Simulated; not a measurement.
Input:

Input:
```yaml
crystal:
  lattice:
    - [-1.731470387, 1.731470387, 5.8691735495]
    - [1.731470387, -1.731470387, 5.8691735495]
    - [1.731470387, 1.731470387, -5.8691735495]
  atoms:
    - { symbol: Ta, position: [0.0001726487, 0.5001726487, 0.5] }
    - { symbol: Ta, position: [0.2501726487, 0.2501726487, 0.0] }
    - { symbol: As, position: [0.5824273513, 0.0824273513, 0.5] }
    - { symbol: As, position: [0.8324273513, 0.8324273513, 0.0] }
kpoints:
  mp_grid: { grid: [17, 17, 17] }
basis: { xc_grid: 2 }
hamiltonian:
  xc: pbe
  pseudopotentials: { paw: { folder: ./paw }, kind: paw }
scf:
  occupations: { method: gaussian, width: 0.05 }
relax:
  f_tol: 0.01
  max_steps: 60
  cell: { stress_tol: 0.015 }
output: { eigenvalues: true }
```

Output (shortened):

```
basis.fft_grid_basis auto: the FFT boxes are laid along the combinations [[1, 0, 1], [0, 1, 1], [0, 0, 1]] of the cell's own vectors, 3.463, 3.463 and 6.359 Å …
Pseudopotential: Ta, paw, valence charge 13
Pseudopotential: As, paw, valence charge 15
Functional definition: PBE
Crystal: 4 atoms, lattice volume = 70.383 Å³
Basis set: ecut = 420 eV, 1395 PW (Γ), FFT grids on a1+a3, a2+a3, a3, exchange–correlation on 48×48×90 points (8 copies of the dense FFT grid, shifted against one another)
Bands: 34, of which v1, the nominal top of the filled ones, is band 28 counted from 1 (27 counted from 0)
Symmetry: 8 space group operations
Space group: I41md (ITA 109), of the structure as read, at distance tolerance 4.1e-5 Å
k-points: 405 of 4913 (time reversal used)
SCF iter   1: F=—  HF=-29581.366341 eV  |F-HF|=—  |Δ(HF+E_count)|=         —  Δρ=4.27e-2  dr2=1.44e0  ethr=3.10e-3  ⟨swp⟩=5.6  Hψ=48660  notcnv=0
preconditioner: auto → Kerker (q_TF=auto, 2.626 Å⁻¹)
SCF iter   2: F=—  HF=-29581.089589 eV  |F-HF|=—  |Δ(HF+E_count)|=   2.77e-1  Δρ=2.56e-2  dr2=4.98e-1  ethr=2.57e-3  ⟨swp⟩=2.0  Hψ=18826  notcnv=0  defer=587
SCF iter   3: F=—  HF=-29580.953137 eV  |F-HF|=—  |Δ(HF+E_count)|=   1.36e-1  Δρ=5.15e-3  dr2=2.11e-2  ethr=8.90e-4  ⟨swp⟩=2.1  Hψ=25588  notcnv=0  defer=587
SCF iter   4: F=—  HF=-29580.935934 eV  |F-HF|=—  |Δ(HF+E_count)|=   1.72e-2  Δρ=2.02e-3  dr2=3.39e-3  ethr=3.76e-5  ⟨swp⟩=2.0  Hψ=25560  notcnv=0  defer=587
SCF iter   5: F=—  HF=-29580.936023 eV  |F-HF|=—  |Δ(HF+E_count)|=   8.85e-5  Δρ=5.76e-4  dr2=2.75e-4  ethr=6.06e-6  ⟨swp⟩=2.9  Hψ=25392  notcnv=0  defer=586
SCF iter   6: F=—  HF=-29580.935975 eV  |F-HF|=—  |Δ(HF+E_count)|=   4.77e-5  Δρ=1.13e-4  dr2=1.11e-5  ethr=4.91e-7  ⟨swp⟩=2.0  Hψ=23715  notcnv=0  defer=586
SCF iter   7: F=—  HF=-29580.935963 eV  |F-HF|=—  |Δ(HF+E_count)|=   1.25e-5  Δρ=3.53e-5  dr2=7.40e-7  ethr=1.98e-8  ⟨swp⟩=2.0  Hψ=24306  notcnv=0  defer=585
SCF iter   8: F=-29580.935963 eV  HF=-29580.935963 eV  |F-HF|=1.33e-8  |Δ(HF+E_count)|=   2.05e-8  Δρ=5.61e-6  dr2=2.72e-8  ethr=1.79e-10  ⟨swp⟩=9.2  Hψ=62135  notcnv=0
SCF 1 converged in 8 iterations: F = -29580.935963 eV  dr2 = 2.72e-8
relax step   1: F+E_penalty+E_count = -29580.93596261 eV  Δ(F+E_penalty+E_count) = +0.000e0 eV  max|allowed force component| = 2.196e-3 eV/Å  Δτ_max = 0.0000 Å  P = -0.024 GPa  Ω = 70.383 Å³  (8 SCF iters, dr2 threshold 1.00e-7 eV, accepted)
Crystal: 4 atoms, lattice volume = 70.359 Å³
iter 1 solved again at ethr=2.74e-9 eV; its pass at ethr=3.10e-3 eV (dr2=1.53e-6 eV) is discarded
SCF iter   1: F=—  HF=-29580.935982 eV  |F-HF|=—  |Δ(HF+E_count)|=         —  Δρ=3.90e-5  dr2=1.80e-6  ethr=2.74e-9  ⟨swp⟩=2.3  Hψ=63033  notcnv=0
preconditioner: auto → Kerker (q_TF=auto, 2.626 Å⁻¹)
SCF iter   2: F=—  HF=-29580.935968 eV  |F-HF|=—  |Δ(HF+E_count)|=   1.44e-5  Δρ=2.33e-5  dr2=6.70e-7  ethr=2.74e-9  ⟨swp⟩=1.7  Hψ=14228  notcnv=0
SCF iter   3: F=—  HF=-29580.935967 eV  |F-HF|=—  |Δ(HF+E_count)|=   2.00e-7  Δρ=4.74e-6  dr2=2.70e-8  ethr=1.20e-9  ⟨swp⟩=2.5  Hψ=21246  notcnv=0
SCF iter   4: F=—  HF=-29580.935967 eV  |F-HF|=—  |Δ(HF+E_count)|=   1.40e-8  Δρ=2.71e-6  dr2=5.60e-9  ethr=4.82e-11  ⟨swp⟩=2.0  Hψ=24303  notcnv=0
iter 5 did not close the SCF: its close was put off for the readings that it lacked (scf_convergence_deferred on its scf_iter line)
SCF iter   5: F=-29580.935967 eV  HF=-29580.935967 eV  |F-HF|=1.27e-10  |Δ(HF+E_count)|=  4.33e-10  Δρ=6.87e-7  dr2=3.75e-10  ethr=1.00e-11  ⟨swp⟩=2.0  Hψ=17790  notcnv=0
SCF iter   6: F=-29580.935967 eV  HF=-29580.935967 eV  |F-HF|=2.18e-11  |Δ(HF+E_count)|=  7.28e-12  Δρ=1.94e-7  dr2=2.40e-11  ethr=1.00e-12  ⟨swp⟩=1.8  Hψ=41686  notcnv=0
SCF 2 converged in 6 iterations: F = -29580.935967 eV  dr2 = 2.40e-11
relax step   2: F+E_penalty+E_count = -29580.93596747 eV  Δ(F+E_penalty+E_count) = -4.858e-6 eV  max|allowed force component| = 1.066e-3 eV/Å  Δτ_max = 0.0001 Å  P = +0.032 GPa  Ω = 70.359 Å³  energy of the carried Pulay correction = +5.097e-6 eV  (6 SCF …
Crystal: 4 atoms, lattice volume = 70.372 Å³
iter 1 solved again at ethr=7.30e-10 eV; its pass at ethr=3.10e-3 eV (dr2=4.09e-7 eV) is discarded
SCF iter   1: F=—  HF=-29580.935981 eV  |F-HF|=—  |Δ(HF+E_count)|=         —  Δρ=2.01e-5  dr2=4.76e-7  ethr=7.30e-10  ⟨swp⟩=2.3  Hψ=63054  notcnv=0
preconditioner: auto → Kerker (q_TF=auto, 2.626 Å⁻¹)
SCF iter   2: F=—  HF=-29580.935966 eV  |F-HF|=—  |Δ(HF+E_count)|=   1.41e-5  Δρ=1.19e-5  dr2=1.78e-7  ethr=7.30e-10  ⟨swp⟩=1.6  Hψ=14134  notcnv=0
SCF iter   3: F=—  HF=-29580.935966 eV  |F-HF|=—  |Δ(HF+E_count)|=   5.99e-8  Δρ=2.05e-6  dr2=4.34e-9  ethr=3.18e-10  ⟨swp⟩=2.0  Hψ=17761  notcnv=0
SCF iter   4: F=—  HF=-29580.935966 eV  |F-HF|=—  |Δ(HF+E_count)|=   1.12e-9  Δρ=9.88e-7  dr2=7.27e-10  ethr=7.75e-12  ⟨swp⟩=2.0  Hψ=24303  notcnv=0
SCF iter   5: F=—  HF=-29580.935966 eV  |F-HF|=—  |Δ(HF+E_count)|=  4.84e-10  Δρ=3.69e-7  dr2=9.23e-11  ethr=1.30e-12  ⟨swp⟩=2.0  Hψ=24274  notcnv=0
SCF iter   6: F=—  HF=-29580.935966 eV  |F-HF|=—  |Δ(HF+E_count)|=    0.00e0  Δρ=1.07e-7  dr2=8.94e-12  ethr=1.00e-12  ⟨swp⟩=1.0  Hψ=13770  notcnv=0
SCF iter   7: F=-29580.935966 eV  HF=-29580.935966 eV  |F-HF|=1.82e-11  |Δ(HF+E_count)|=  2.55e-11  Δρ=2.13e-8  dr2=3.28e-13  ethr=1.00e-12  ⟨swp⟩=5.0  Hψ=53305  notcnv=0
SCF 3 converged in 7 iterations: F = -29580.935966 eV  dr2 = 3.28e-13
relax step   3: F+E_penalty+E_count = -29580.93596643 eV  Δ(F+E_penalty+E_count) = -3.825e-6 eV  max|allowed force component| = 1.461e-4 eV/Å  Δτ_max = 0.0000 Å  P = +0.001 GPa  Ω = 70.372 Å³  energy of the carried Pulay correction = +2.293e-6 eV  (7 SCF iters, accepted)
Crystal: 4 atoms, lattice volume = 70.372 Å³
iter 1 solved again at ethr=3.53e-8 eV; its pass at ethr=3.10e-3 eV (dr2=1.97e-5 eV) is discarded
SCF iter   1: F=—  HF=-29580.935977 eV  |F-HF|=—  |Δ(HF+E_count)|=         —  Δρ=3.69e-7  dr2=5.65e-11  ethr=3.53e-8  ⟨swp⟩=3.3  Hψ=89192  notcnv=0
preconditioner: auto → Kerker (q_TF=auto, 2.626 Å⁻¹)
SCF iter   2: F=—  HF=-29580.935964 eV  |F-HF|=—  |Δ(HF+E_count)|=   1.24e-5  Δρ=1.81e-7  dr2=7.60e-12  ethr=1.00e-12  ⟨swp⟩=3.7  Hψ=36583  notcnv=0
SCF iter   3: F=—  HF=-29580.935964 eV  |F-HF|=—  |Δ(HF+E_count)|=  3.64e-12  Δρ=1.19e-7  dr2=3.62e-12  ethr=1.00e-12  ⟨swp⟩=1.0  Hψ=13770  notcnv=0
iter 4 did not close the SCF: its close was put off for the readings that it lacked (scf_convergence_deferred on its scf_iter line)
SCF iter   4: F=-29580.935964 eV  HF=-29580.935964 eV  |F-HF|=3.64e-12  |Δ(HF+E_count)|=  7.28e-12  Δρ=2.62e-8  dr2=4.17e-13  ethr=1.00e-12  ⟨swp⟩=1.0  Hψ=13770  notcnv=0
iter 5 did not close the SCF: its close was put off for the readings that it lacked (scf_convergence_deferred on its scf_iter line)
SCF iter   5: F=-29580.935964 eV  HF=-29580.935964 eV  |F-HF|=3.64e-12  |Δ(HF+E_count)|=  3.64e-12  Δρ=1.37e-8  dr2=1.42e-13  ethr=1.00e-12  ⟨swp⟩=1.0  Hψ=13770  notcnv=0
iter 6 did not close the SCF: its close was put off for the readings that it lacked (scf_convergence_deferred on its scf_iter line)
SCF iter   6: F=-29580.935964 eV  HF=-29580.935964 eV  |F-HF|=7.28e-12  |Δ(HF+E_count)|=  3.64e-12  Δρ=6.89e-9  dr2=3.52e-14  ethr=1.00e-12  ⟨swp⟩=1.0  Hψ=13770  notcnv=0
iter 7 did not close the SCF: its close was put off for the readings that it lacked (scf_convergence_deferred on its scf_iter line)
SCF iter   7: F=-29580.935964 eV  HF=-29580.935964 eV  |F-HF|=1.82e-11  |Δ(HF+E_count)|=  7.28e-12  Δρ=2.27e-9  dr2=3.00e-15  ethr=1.00e-12  ⟨swp⟩=1.0  Hψ=13770  notcnv=0
SCF iter   8: F=-29580.935964 eV  HF=-29580.935964 eV  |F-HF|=3.64e-12  |Δ(HF+E_count)|=  3.64e-12  Δρ=9.72e-10  dr2=6.20e-16  ethr=1.00e-12  ⟨swp⟩=2.0  Hψ=39398  notcnv=0
SCF 4 converged in 8 iterations: F = -29580.935964 eV  dr2 = 6.20e-16
relax step   4: F+E_penalty+E_count = -29580.93596418 eV  Δ(F+E_penalty+E_count) = +2.256e-6 eV  max|allowed force component| = 1.461e-4 eV/Å  Δτ_max = 0.0000 Å  P = +0.001 GPa  Ω = 70.372 Å³  stress off target by 1.47e-3 GPa  SCF on the basis re-selected at …
basis re-selected at this cell: Δ(F+E_penalty+E_count) = +2.256e-6 eV, ΔP =  0.000 GPa vs the last step
the relaxation is at rest under the 8 symmetry operations that the run kept from its start: a minimum is not shown …
SCF converged after 8 iterations
Stability not checked: this state was not tested for a lower state beside it, because too few of the mixer's solves of this state at the end of the SCF gave a …
Free energy (F): -29580.935964 eV
Harris-Foulkes:  -29580.935964 eV  (|F-HF|=3.64e-12)
Internal energy: -29580.935529 eV  (E = F + TS)
E sigma→0 (E₀):  -29580.935747 eV
Entropy (-TS):   -0.000435 eV (-0.109 meV/atom)
Fermi energy:    16.449135 eV
--- Per-component energies (eV) ---
  E_band       = -586.637057
  E_kinetic    = 984.479313
  E_local      = -4602.327192  (includes V_loc(G=0)·N_el)
  E_nonlocal   = -807.914165
  E_hartree    = 2444.845201
  E_xc         = -785.433017
  E_vxc        = -617.974265  (∫ρ·V_xc dr)
  E_paw        = -20637.403504  (= ΣΔE_a)
  E_vpaw       = -432.591351  (= ΣTr[D̂ρ^β])
  E_aug_tail   = 0.000202  (compensation charges beyond the density's cutoff)
  E_ewald      = -6177.182368
  E_smearing   = -0.000435  (= −TS)
  E_closure    =  0.000000  (closes the sum)
  Σ components = -29580.935964   (vs F -29580.935964, Δ=0.00e0)
  [band-id]    e_kinetic+e_local+e_nonlocal+2·e_hartree+e_vxc+e_vpaw+e_augmentation_tail = -586.637056   (vs E_band -586.637057, Δ=1.10e-6)
--- Forces (eV/Å), atoms counted from 1 ---
  atom   1  Ta     0.00000000     0.00000000    -0.00014607
  atom   2  Ta     0.00000000     0.00000000    -0.00014607
  atom   3  As     0.00000000     0.00000000     0.00014608
  atom   4  As     0.00000000     0.00000000     0.00014608
  max |Σ_I F_I| component: 1.78e-8 eV/Å
--- Stress (GPa, compression-positive) ---
        0.001473       0.000000       0.000000
        0.000000       0.001473       0.000000
        0.000000       0.000000      -0.000049
  P = ⅓ Tr σ = 0.0010 GPa (0.010 kbar)
--- Band table (eV; the first three rows and the last of 405) ---
  k-point 0: bands = ["-51.9302", "-51.9205", "-19.3269", "-19.3269", "-19.2972", "-19.2936", "-19.2817", "-19.2809", "-19.2809", "-19.2801", "-19.2780", "-19.2697", "-18.4908", "-18.4349", "-18.4349", "-18.3129", "-18.3129", "-18.2519", "2.5037", "4.9808", …
  k-point 1: bands = ["-51.9299", "-51.9203", "-19.3283", "-19.3278", "-19.2966", "-19.2924", "-19.2866", "-19.2834", "-19.2805", "-19.2781", "-19.2753", "-19.2697", "-18.4880", "-18.4395", "-18.4382", "-18.3182", "-18.3150", "-18.2516", "2.5948", "5.0166", …
  k-point 2: bands = ["-51.9288", "-51.9198", "-19.3322", "-19.3284", "-19.2970", "-19.2915", "-19.2908", "-19.2879", "-19.2793", "-19.2775", "-19.2718", "-19.2694", "-18.4809", "-18.4511", "-18.4478", "-18.3325", "-18.3212", "-18.2510", "2.8588", "5.1106", …
  k-point 404: bands = ["-51.9253", "-51.9252", "-19.3334", "-19.3333", "-19.2923", "-19.2917", "-19.2833", "-19.2814", "-19.2779", "-19.2769", "-19.2727", "-19.2723", "-18.4552", "-18.4466", "-18.3715", "-18.3709", "-18.3053", "-18.2996", "3.5271", "3.5349", …
--- Relaxed structure (3 steps of the walk, 2 accepted, 1 SCFs on fresh bases) ---
  F+E_penalty+E_count = -29580.93596418 eV   max|allowed force component| = 1.461e-4 eV/Å   (the final SCF, on the basis selected at the relaxed cell)
  cell:  # Å, volume = 70.3722 Å³
    - [-1.7314605346527225, 1.7314605346527225, 5.868345570648792]
    - [1.7314605346527225, -1.7314605346527225, 5.868345570648792]
    - [1.7314605346527225, 1.7314605346527225, -5.868345570648792]
  atoms:
    - { symbol: Ta, position: [0.00016867498252764787, 0.5001686749825277, 0.5000000000000001] }
    - { symbol: Ta, position: [0.25016867498252765, 0.25016867498252765, 0.0] }
    - { symbol: As, position: [0.5824313250174724, 0.08243132501747234, 0.5000000000000001] }
    - { symbol: As, position: [0.8324313250174723, 0.8324313250174723, 0.0] }
```

Cost: about 8 core-minutes (a rough figure) on shared cores.

Space group I4_1md. Symmetry was held in the PBE relaxation. The run is not spin-polarised. Scalar-relativistic: spin–orbit coupling is off unless named, which matters more the heavier the elements.

Potentials: the earlier of the program's two PAW sets.

The program is a plane-wave DFT code.
